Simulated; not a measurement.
PbO2 (rutile), relaxed with LDA (plane waves, PAW): a = 4.9365 Å, b = 4.9365 Å, c = 3.3906 Å, α = 90.00°, β = 90.00°, γ = 90.00°.

| Property | Value |
|---|---|
| ΔH_f (eV/atom) | -0.91 |
| B₀ by P(V) fit (GPa) | 138 |

Problem. The same phase is relaxed and computed with PBE in the same code. What are the cell and these values now?

Solution. a = b = 5.0815 Å, c = 3.4436 Å, α = β = γ = 90.00°.

* **ΔH_f (eV/atom)**: -0.77
* **B₀ by P(V) fit (GPa)**: 105

All cells were relaxed under the symmetry of their starts (and spin orders); stability against distortions was not tested throughout. Scalar-relativistic: spin–orbit coupling is off unless named, which matters more the heavier the elements.

Potentials: the later of the program's two PAW sets.

The program is a plane-wave DFT code.

Formation energies count from the lowest solids of the elements computed at the same level, not from gases.
